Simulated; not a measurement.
MgS (rock salt, Fm-3m), a = b = c = 5.1818 Å, α = β = γ = 90.00°; the cell used has 2 atoms.

Relaxed with PBEsol.

**Question.** Decompose the optical modes at the zone centre into irreducible representations, and say which are infrared and Raman allowed.

**Answer.** Point group m-3m: Γ_opt = T1u. Infrared: T1u. Raman: none.

**Question.** Assign frequencies (DFPT, PBEsol (plane waves, PAW); without the LO–TO term).

**Answer.** T1u 243 cm⁻¹.

The cell was relaxed with PBEsol under the symmetry of its start; phonons on a q-mesh show no instability.

Potentials: the earlier of the program's two PAW sets. The files were generated under PBE; for other functionals the program regenerates the frozen cores, and for LDA and PBEsol the local potential too.
